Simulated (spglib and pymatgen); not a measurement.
Space group Cmce (No. 64); a = 5.3563 Å, b = 13.1039 Å, c = 5.5434 Å, α = β = γ = 90.00°

```
atom  site  symmetry       x       y       z
----  ----  --------  ------  ------  ------
La      8f       m..  0.0000  0.3610  0.0147
Cu      4a     2/m..  0.0000  0.0000  0.0000
O       8e       .2.  0.2500  0.0112  0.2500
O       8f       m..  0.0000  0.3132  0.4402
```

Q: How many optical modes are there at Γ, of which symmetry, and which show in IR and Raman spectra?

A: Point group mmm, 14 atoms in the primitive cell, 42 modes. Γ = 5Ag + 4B1g + 3B2g + 6B3g + 4Au + 8B1u + 7B2u + 5B3u. Acoustic: B1u + B2u + B3u. IR active: 7B1u + 6B2u + 4B3u. Raman active: 5Ag + 4B1g + 3B2g + 6B3g. Silent: 4Au. (Labels as in phonopy's character tables, standard setting.)

Structure: Materials Project mp-36480, relaxed with DFT. (spglib and pymatgen; tolerance 0.01 Å.)
